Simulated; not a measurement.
# Is this Ba₄Rh₃ stable against decomposition?

All numbers below come from an electronic-structure code, DFT PBE, scalar-relativistic, plane waves, PAW. All cells share a 420 eV cutoff and Γ-centred k meshes spaced at most about 0.3 Å⁻¹ (about 0.25 or finer for metals, 2π included). No spin polarisation.

The zero of energy is the elements' standard structures at the same level; no fitted shifts are applied.

These are static total energies at zero pressure.

The competitors are the elements and 1 reference phase of this chemical system (from databases or known types: BaRh2), relaxed at the same level; other known phases may be missing.

The candidate was reached from: W3N4 type (Pm-3m).

Space group Pm-3m (No. 221). a = 6.134 Å, b = 6.134 Å, c = 6.134 Å, α = 90.00°, β = 90.00°, γ = 90.00°
```tsv
atom	site	symmetry	x	y	z
Ba	1b	m-3m	0.5000	0.5000	0.5000
Ba	3d	4/mm.m	0.5000	0.0000	0.0000
Rh	3c	4/mm.m	0.5000	0.5000	0.0000
```

Problem. Into what would it decompose?

Solution. Its formation energy is 0.077 eV/atom. The lowest competing mixture at this composition is this:

```tsv
phase	space group	source	share of atoms	ΔE_f (eV/atom)
Ba	-	element	0.3571	-0.0014
BaRh2	Fd-3m (No. 227)	Materials Project	0.6429	-0.111
```

The lowest database cell of Ba (-0.0014) lies slightly below the reference, hence the non-zero entry.

The mixture lies at -0.072 eV/atom, and the candidate lies 149 meV/atom above it. The candidate matches no cell in the subsets of the Crystallography Open Database and the Materials Project at hand. It is metastable at best. Whether it is a true minimum wasn't tested by phonons.
